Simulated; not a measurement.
Input:

Input:
```yaml
crystal:
  lattice:
    - [5.8233460076, 0.0, 0.0]
    - [0.0, 3.7494550313, 0.0]
    - [0.0, 0.0, 6.1846951526]
  atoms:
    - { symbol: Ge, position: [0.8132879684, 0.75, 0.5880722258] }
    - { symbol: Ge, position: [0.1867120316, 0.25, 0.4119277742] }
    - { symbol: Ge, position: [0.6867120316, 0.25, 0.0880722258] }
    - { symbol: Ge, position: [0.3132879684, 0.75, 0.9119277742] }
    - { symbol: Pt, position: [0.0021798888, 0.75, 0.1926725989] }
    - { symbol: Pt, position: [0.9978201112, 0.25, 0.8073274011] }
    - { symbol: Pt, position: [0.4978201112, 0.25, 0.6926725989] }
    - { symbol: Pt, position: [0.5021798888, 0.75, 0.3073274011] }
kpoints:
  mp_grid: { grid: [7, 11, 7] }
basis: { xc_grid: 2 }
hamiltonian:
  xc: pbe
  pseudopotentials: { kind: paw }
scf:
  occupations: { method: gaussian, width: 0.05 }
relax:
  f_tol: 0.01
  max_steps: 60
  cell: { stress_tol: 0.015 }
output: { eigenvalues: true }
```

Output (shortened):

```
Pseudopotential: Ge, paw, valence charge 14
Pseudopotential: Pt, paw, valence charge 18
Functional definition: PBE
Crystal: 8 atoms, lattice volume = 135.039 Å³
Basis set: ecut = 420 eV, 2635 PW (Γ), exchange–correlation on 80×54×90 points (8 copies of the dense FFT grid, shifted against one another)
Bands: 77, of which v1, the nominal top of the filled ones, is band 64 counted from 1 (63 counted from 0)
Symmetry: 8 space group operations
Space group: Pnma (ITA 62), of the structure as read, at distance tolerance 5.1e-5 Å
k-points: 96 of 539
SCF 1 converged in 6 iterations: F = -67275.725008 eV  dr2 = 7.93e-8
relax step   1: F+E_penalty+E_count = -67275.72500760 eV  Δ(F+E_penalty+E_count) = +0.000e0 eV  max|allowed force component| = 8.131e-3 eV/Å  Δτ_max = 0.0000 Å  P = +0.004 GPa  Ω = 135.039 Å³  (6 SCF iters, dr2 threshold 1.00e-7 eV, accepted)
Crystal: 8 atoms, lattice volume = 134.950 Å³
Basis set: ecut = 420 eV, 2623 PW (Γ), exchange–correlation on 80×54×90 points (8 copies of the dense FFT grid, shifted against one another)
SCF 2 converged in 6 iterations: F = -67275.725534 eV  dr2 = 1.27e-9
relax step   2: F+E_penalty+E_count = -67275.72553373 eV  Δ(F+E_penalty+E_count) = -5.261e-4 eV  max|allowed force component| = 2.518e-2 eV/Å  Δτ_max = 0.0044 Å  P = +0.026 GPa  Ω = 134.950 Å³  energy of the carried Pulay correction = +3.919e-5 eV  (6 SCF …
Crystal: 8 atoms, lattice volume = 135.010 Å³
SCF 3 converged in 6 iterations: F = -67275.725684 eV  dr2 = 1.14e-9
relax step   3: F+E_penalty+E_count = -67275.72568418 eV  Δ(F+E_penalty+E_count) = -1.505e-4 eV  max|allowed force component| = 6.105e-3 eV/Å  Δτ_max = 0.0028 Å  P = -0.030 GPa  Ω = 135.010 Å³  energy of the carried Pulay correction = +1.694e-5 eV  (6 SCF …
Crystal: 8 atoms, lattice volume = 134.966 Å³
Basis set: ecut = 420 eV, 2619 PW (Γ), exchange–correlation on 80×54×90 points (8 copies of the dense FFT grid, shifted against one another)
SCF 4 converged in 6 iterations: F = -67275.725716 eV  dr2 = 3.50e-11
relax step   4: F+E_penalty+E_count = -67275.72571592 eV  Δ(F+E_penalty+E_count) = -3.173e-5 eV  max|allowed force component| = 1.638e-3 eV/Å  Δτ_max = 0.0004 Å  P = +0.018 GPa  Ω = 134.966 Å³  energy of the carried Pulay correction = +3.204e-5 eV  (6 SCF …
Crystal: 8 atoms, lattice volume = 134.997 Å³
SCF 5 converged in 6 iterations: F = -67275.725704 eV  dr2 = 1.98e-10
relax step   5: F+E_penalty+E_count = -67275.72570357 eV  Δ(F+E_penalty+E_count) = +1.234e-5 eV  max|allowed force component| = 2.655e-3 eV/Å  Δτ_max = 0.0010 Å  P = -0.025 GPa  Ω = 134.997 Å³  energy of the carried Pulay correction = +2.087e-5 eV  (6 SCF …
Crystal: 8 atoms, lattice volume = 134.979 Å³
SCF 6 converged in 7 iterations: F = -67275.725716 eV  dr2 = 3.19e-12
relax step   6: F+E_penalty+E_count = -67275.72571610 eV  Δ(F+E_penalty+E_count) = -1.823e-7 eV  max|allowed force component| = 2.967e-4 eV/Å  Δτ_max = 0.0004 Å  P = +0.000 GPa  Ω = 134.979 Å³  energy of the carried Pulay correction = +2.746e-5 eV  (7 SCF iters, accepted)
Crystal: 8 atoms, lattice volume = 134.979 Å³
SCF 7 converged in 10 iterations: F = -67275.725684 eV  dr2 = 1.07e-17
relax step   7: F+E_penalty+E_count = -67275.72568390 eV  Δ(F+E_penalty+E_count) = +3.220e-5 eV  max|allowed force component| = 3.007e-4 eV/Å  Δτ_max = 0.0000 Å  P = +0.001 GPa  Ω = 134.979 Å³  stress off target by 2.17e-3 GPa  SCF on the basis re-selected at …
SCF converged after 10 iterations
Stability not checked: this state was not tested for a lower state beside it, because too few of the mixer's solves of this state at the end of the SCF gave a …
Free energy (F): -67275.725684 eV
Harris-Foulkes:  -67275.725684 eV  (|F-HF|=0.00e0)
Internal energy: -67275.721562 eV  (E = F + TS)
E sigma→0 (E₀):  -67275.723623 eV
Entropy (-TS):   -0.004122 eV (-0.515 meV/atom)
Fermi energy:    16.950497 eV
--- Per-component energies (eV) ---
  E_band       = -1170.001761
  E_kinetic    = 2999.799210
  E_local      = -15387.732416  (includes V_loc(G=0)·N_el)
  E_nonlocal   = 2471.832721
  E_hartree    = 6313.325439
  E_xc         = -1351.698517
  E_vxc        = -1473.109524  (∫ρ·V_xc dr)
  E_paw        = -45896.892077  (= ΣΔE_a)
  E_vpaw       = -2407.444731  (= ΣTr[D̂ρ^β])
  E_aug_tail   = 0.002102  (compensation charges beyond the density's cutoff)
  E_ewald      = -16424.358023
  E_smearing   = -0.004122  (= −TS)
  E_closure    =  0.000000  (closes the sum)
  Σ components = -67275.725684   (vs F -67275.725684, Δ=0.00e0)
--- Forces (eV/Å), atoms counted from 1 ---
  atom   1  Ge    -0.00000387     0.00000000     0.00009155
  atom   2  Ge     0.00000387     0.00000000    -0.00009155
  atom   3  Ge     0.00000387     0.00000000     0.00009155
  atom   4  Ge    -0.00000387     0.00000000    -0.00009155
  atom   5  Pt    -0.00030066     0.00000000     0.00013216
  atom   6  Pt     0.00030066     0.00000000    -0.00013216
  atom   7  Pt     0.00030066     0.00000000     0.00013216
  atom   8  Pt    -0.00030066     0.00000000    -0.00013216
  max |Σ_I F_I| component: 2.34e-17 eV/Å
--- Stress (GPa, compression-positive) ---
        0.002168       0.000000       0.000000
        0.000000      -0.001972       0.000000
        0.000000       0.000000       0.001568
  P = ⅓ Tr σ = 0.0006 GPa (0.006 kbar)
--- Band table (eV; the first three rows and the last of 96) ---
  k-point 0: bands = ["-82.0202", "-82.0172", "-82.0168", "-82.0138", "-36.3409", "-36.3285", "-36.3226", "-36.2879", "-36.2744", "-36.2595", "-36.2535", "-36.2502", "-36.2282", "-36.2189", "-36.2064", "-36.2048", "-8.1787", "-8.1721", "-8.1713", "-8.1691", …
  k-point 1: bands = ["-82.0201", "-82.0177", "-82.0163", "-82.0139", "-36.3406", "-36.3303", "-36.3200", "-36.2907", "-36.2720", "-36.2591", "-36.2542", "-36.2508", "-36.2276", "-36.2193", "-36.2063", "-36.2049", "-8.1782", "-8.1718", "-8.1716", "-8.1691", …
  k-point 2: bands = ["-82.0199", "-82.0184", "-82.0156", "-82.0142", "-36.3394", "-36.3331", "-36.3151", "-36.2964", "-36.2676", "-36.2580", "-36.2561", "-36.2523", "-36.2261", "-36.2204", "-36.2062", "-36.2052", "-8.1770", "-8.1724", "-8.1712", "-8.1692", …
  k-point 95: bands = ["-82.0174", "-82.0173", "-82.0166", "-82.0165", "-36.3198", "-36.3191", "-36.3128", "-36.3119", "-36.2620", "-36.2619", "-36.2485", "-36.2480", "-36.2310", "-36.2308", "-36.2257", "-36.2256", "-8.1696", "-8.1695", "-8.1657", "-8.1655", …
--- Relaxed structure (6 steps of the walk, 5 accepted, 1 SCFs on fresh bases) ---
  F+E_penalty+E_count = -67275.72568390 eV   max|allowed force component| = 3.007e-4 eV/Å   (the final SCF, on the basis selected at the relaxed cell)
  cell:  # Å, volume = 134.9788 Å³
    - [5.836302791348191, 0.0, 3.6300700902232174e-19]
    - [0.0, 3.7520258300324083, 0.0]
    - [3.855322500380595e-19, 0.0, 6.163989245411448]
  atoms:
    - { symbol: Ge, position: [0.8135451407832526, 0.75, 0.5882507487997569] }
    - { symbol: Ge, position: [0.18645485921674737, 0.25, 0.41174925120024297] }
    - { symbol: Ge, position: [0.6864548592167474, 0.25, 0.088250748799757] }
    - { symbol: Ge, position: [0.3135451407832527, 0.75, 0.911749251200243] }
    - { symbol: Pt, position: [0.0016897707686477864, 0.75, 0.19244970862591437] }
    - { symbol: Pt, position: [0.9983102292313525, 0.25, 0.8075502913740857] }
    - { symbol: Pt, position: [0.49831022923135226, 0.25, 0.6924497086259143] }
    - { symbol: Pt, position: [0.5016897707686478, 0.75, 0.30755029137408557] }
```

Cost: about 9 core-minutes (a rough figure) on shared cores.

Symmetry was held in the PBE relaxation. The run is not spin-polarised. Spin–orbit coupling is left out wherever it is not named.

Potentials: the later of the program's two PAW sets.

The program is a plane-wave DFT code.
